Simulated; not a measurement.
BeTe:
```cif
data_Be4Te4
_chemical_formula_sum 'Be4 Te4'
_space_group_name_H-M_alt 'F-43m'
_space_group_IT_number 216
_space_group_name_Hall 'F -4 2 3'
_cell_length_a 5.60469
_cell_length_b 5.60469
_cell_length_c 5.60469
_cell_angle_alpha 90.000
_cell_angle_beta 90.000
_cell_angle_gamma 90.000
loop_
_atom_site_label
_atom_site_type_symbol
_atom_site_symmetry_multiplicity
_atom_site_Wyckoff_symbol
_atom_site_fract_x
_atom_site_fract_y
_atom_site_fract_z
_atom_site_occupancy
Be1 Be 4 b 0.50000 0.50000 0.50000 1
Te1 Te 4 d 0.75000 0.75000 0.75000 1
```
(The calculation used a cell of 2 atoms; values per cell refer to that cell.)

Relaxed with PBEsol.

Task: Decompose the optical modes at the zone centre into irreducible representations, and say which are infrared and Raman allowed.

Result: Point group -43m: Γ_opt = T2. Infrared: T2. Raman: T2.

Task: Assign frequencies (DFPT, PBEsol (plane waves, PAW); without the LO–TO term).

Result: T2 470 cm⁻¹.

Symmetry was held in the PBEsol relaxation; of distortions, only those at the zone centre were tested. The volume moved by 26 % from the start of the relaxation. Scalar-relativistic: spin–orbit coupling is off unless named, which matters more the heavier the elements.

Potentials: the later of the program's two PAW sets.
